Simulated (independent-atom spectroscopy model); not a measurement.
DySi₂Ni₁₀: electron backscattering and penetration

Material: DySi₂Ni₁₀, density 8.839 g/cm³ (from a DFT-relaxed cell). Simulated by single-scattering Monte Carlo in a thick homogeneous target (6000 tracks per energy, so values carry statistical noise): Dirac partial-wave elastic cross sections of free atoms and continuous slowing down by the Joy-Luo formula, without straggling or secondary electrons. Tracks are followed down to 3 % of the beam energy or 100 eV, whichever is larger.

Input settings:

```yaml
task: "sem"
elements: ["Dy", "Si", "Ni"]
counts: [1, 2, 10]
density: 8.839   # g/cm^3
beam_energy: [7, 10, 25]   # keV
tilt: 30   # deg
```

Beam tilt 30° from the normal.

| beam (keV) | backscatter coefficient | mean exit energy / beam energy | depth holding 99 % of tracks (nm) | median deposition depth (nm) | radius holding 90 % of exits (nm) |
| --- | --- | --- | --- | --- | --- |
| 7 | 0.37 | 0.71 | 180 | 52 | 100 |
| 10 | 0.36 | 0.71 | 320 | 94 | 180 |
| 25 | 0.37 | 0.73 | 1400 | 420 | 840 |

Run: 1.4 s of CPU time on 1 thread of Intel(R) Xeon(R) Processor @ 2.60GHz (shared host), peak memory 0.87 GiB.
